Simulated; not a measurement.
With plane-wave PAW LDA, FeP$_{4}$ in the orthorhombic phase (C222_1; Fe on 4b, P on 8c, P on 8c) relaxes to a = 4.937 Å, b = 10.050 Å, c = 5.437 Å. Fe has 6 nearest neighbours from 2.13 Å (octahedral). Against the elements it lies at -543 meV/atom, with no fitted shifts.

It is gapped at this level: 0.82 eV (indirect). The electron mass is 0.35, 0.70, 1.2 mₑ (principal values). The hole mass is 0.38, 0.70, 0.97 mₑ (principal values).

An equation-of-state fit gives a bulk modulus of 164 GPa. Born charges are Fe -6.81, P +1.26 to +2.14 e. The phonon dispersion is stable (no imaginary branch). Without the LO–TO term the highest mode at Γ lies at 528 cm⁻¹.

The first step of the workflow began from a Materials Project structure, measured or hypothetical; the Crystallography Open Database files this formula in space group No. 20, but the cells were not matched. Its standing as an ambient phase is unchecked. Symmetry was held in the LDA relaxation. The run is not spin-polarised. The references are the lowest solids computed at this level, not always the standard phases.

Potentials: the later of the program's two PAW sets.
